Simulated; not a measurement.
ZnO:
```cif
data_O2Zn2
_chemical_formula_sum 'Zn2 O2'
_space_group_name_H-M_alt 'P 1'
_space_group_IT_number 1
_cell_length_a 3.23124
_cell_length_b 3.23124
_cell_length_c 5.21507
_cell_angle_alpha 90.000
_cell_angle_beta 90.000
_cell_angle_gamma 120.000
loop_
_space_group_symop_operation_xyz
  'x, y, z'
loop_
_atom_site_label
_atom_site_type_symbol
_atom_site_fract_x
_atom_site_fract_y
_atom_site_fract_z
_atom_site_occupancy
Zn1 Zn 0.66667 0.33333 0.50064 1
Zn2 Zn 0.33333 0.66667 0.00064 1
O1 O 0.66667 0.33333 0.87967 1
O2 O 0.33333 0.66667 0.37967 1
```

Relaxed with PBEsol.

Problem. Give the optical modes at the zone centre with their infrared activity from DFPT, plane-wave PAW PBEsol.

Solution. Transverse frequencies, without the LO–TO term; a row sums one degenerate level.

| ω (cm⁻¹) | degeneracy | IR ((D/Å)²/amu) | activity | symmetry |
|---|---|---|---|---|
| 88 | 2 | 0.00 | IR-inactive | E2 |
| 251 | 1 | 0.00 | IR-inactive | B1 |
| 369 | 1 | 16.78 | IR | A1 |
| 389 | 2 | 31.87 | IR | E1 |
| 420 | 2 | 0.00 | IR-inactive | E2 |
| 530 | 1 | 0.00 | IR-inactive | B1 |

Problem. How high does the top mode go among those that the LO–TO term moves?

Solution. 536 cm⁻¹ for q along x, 536 cm⁻¹ for q along y, 527 cm⁻¹ for q along z.

Space group P6_3mc (wurtzite). Symmetry was held in the PBEsol relaxation; phonons on a q-mesh show no instability.

Potentials: the earlier of the program's two PAW sets. The files were generated under PBE; for other functionals the program regenerates the frozen cores, and for LDA and PBEsol the local potential too.
